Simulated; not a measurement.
The relaxed structure here is a generated cell of Ni: the first start was made by placing the elements on the sites of a structure type, and the end was not matched to a known phase here, so it may be hypothetical. Known forms of Ni include space group No. 225.

The end point of a relaxation of Ni. These are r2SCAN (plane waves to 500 eV, PAW, scalar-relativistic) values and carry that method's errors.

```
CELL_PARAMETERS angstrom
     -1.38313     1.38313     1.38313
      1.38313    -1.38313     1.38313
      1.38313     1.38313    -1.38313
ATOMIC_POSITIONS crystal
  Ni 0.00000 0.00000 0.00000
```

### Question
Find the space group and the Wyckoff positions (tolerance 0.01 Å).

### Answer
Space group Im-3m (No. 229); a = 2.766 Å, b = 2.766 Å, c = 2.766 Å, α = 90.00°, β = 90.00°, γ = 90.00°

```json
[
 {"atom": "Ni", "site": "2a", "symmetry": "m-3m", "x": "0.0000", "y": "0.0000", "z": "0.0000"}
]
```

This is the bcc (W type).

### Question
Give the shortest distances between elements (the closest pairs, up to four, under 3.6 Å).

### Answer
Ni–Ni 2.40 Å.

```json
{
  "volume_per_atom": "10.58 Å³",
  "density": "9.21 g/cm³",
  "band_gap": "zero (metallic)",
  "Density of states at the Fermi level": "about 1.0 states/eV/atom (0.05 eV Fermi–Dirac broadening, 23×23×23 k-mesh)",
  "magnetic_moment": "net 0.62 μB/atom, ferromagnetic"
}
```

Spin state reached: ferromagnetic (net 0.62 μB/atom), from parallel starting moments; other spin orders were not run from this start. r2SCAN tends to overstate moments in metals.

The run could not lower the symmetry of its start; a shaken copy of this end point relaxes with r2SCAN to P6₃/mmc (No. 194), 0.07 eV/atom lower.
